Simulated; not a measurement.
ZnS (wurtzite, P6_3mc) under volume change, plane-wave PAW HSE06, shape and atoms relaxed at each volume.

```tsv
V (Å³/atom)	E − E(relaxed) (meV/atom)	P (GPa)	gap on the k-mesh (eV)
18.180	44.7	8.63	3.80
18.779	18.8	5.29	3.65
19.378	4.5	2.44	3.50
19.978	0.0	0.00	3.35
20.577	4.0	-2.07	3.21
21.176	15.1	-3.84	3.07
21.776	32.3	-5.35	2.94
```

Task: What does a third-order Birch–Murnaghan fit give for V₀, B₀ and B′?

Result: V₀ = 19.98 Å³/atom, B₀ = 74.7 GPa, B′ = 4.3.

Task: How does the gap respond to pressure near equilibrium?

Result: dE_g/d ln V ≈ -4.8 eV, so dE_g/dP = −(dE_g/d ln V)/B₀ ≈ 64 meV/GPa (for the gap sampled on this mesh).

Symmetry was held in the HSE06 relaxation.

Potentials: the earlier of the program's two PAW sets. The files were generated under PBE; for other functionals the program regenerates the frozen cores, and for LDA and PBEsol the local potential too.
